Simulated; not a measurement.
InAgTe2:
```xyz
4
Lattice="2.1023 1.2138 6.8027 -2.1023 1.2138 6.8027 0.0000 -2.4275 6.8027" Properties=species:S:1:pos:R:3 pbc="T T T"
In     0.0000     0.0000    10.2040
Ag     0.0000     0.0000     0.0000
Te     0.0000     0.0000     5.1896
Te     0.0000     0.0000    15.2184
```

Relaxed with PBEsol. Special points in fractions of this cell's reciprocal vectors: Γ (0.000, 0.000, 0.000); T (0.500, 0.500, 0.500); H2 (0.812, 0.188, 0.500); H0 (0.500, -0.188, 0.188); L (0.500, 0.000, 0.000); S0 (0.344, -0.344, 0.000); S2 (0.656, 0.000, 0.344); F (0.500, 0.000, 0.500).

Q: List the band energies nearest the Fermi level at these points for the unnamed program at the PBEsol level (PAW).

A: In eV from the Fermi level; about four levels below and three above (degenerate sets whole), none deeper than 8.9 eV; points with the same levels are listed once.

```tsv
k	below	above
Γ	-3.98 -0.78 -0.78 -0.76	0.10 0.13 0.13
T	-0.62 -0.62 -0.17 -0.17	2.09 2.59 4.24 4.24
H2	-3.16 -2.94 -1.64 -1.40	0.90 1.86 4.62
L	-2.82 -1.89 -1.72 -1.30	0.17 1.44 4.87
S0	-3.59 -2.61 -1.99 -1.26	0.82 2.59 3.73
F	-3.89 -2.63 -2.58 -1.79	0.17 0.21 2.30
```

Space group R-3m. The workflow started from a Materials Project entry (that database holds measured and hypothetical structures alike); the Crystallography Open Database copy checked does not list it. COD files the formula under space group No. 122, so this cell is another polymorph or a model. With In and Ag taken as one species the cell has the higher symmetry Fm-3m, so it may be an ordered model of a mixed-site phase. Its standing as an ambient phase is unchecked. The cell was relaxed with PBEsol under the symmetry of its start; its stability against distortions is not shown here. No spin polarisation was allowed. Scalar-relativistic: spin–orbit coupling is off unless named, which matters more the heavier the elements.

Potentials: the later of the program's two PAW sets.
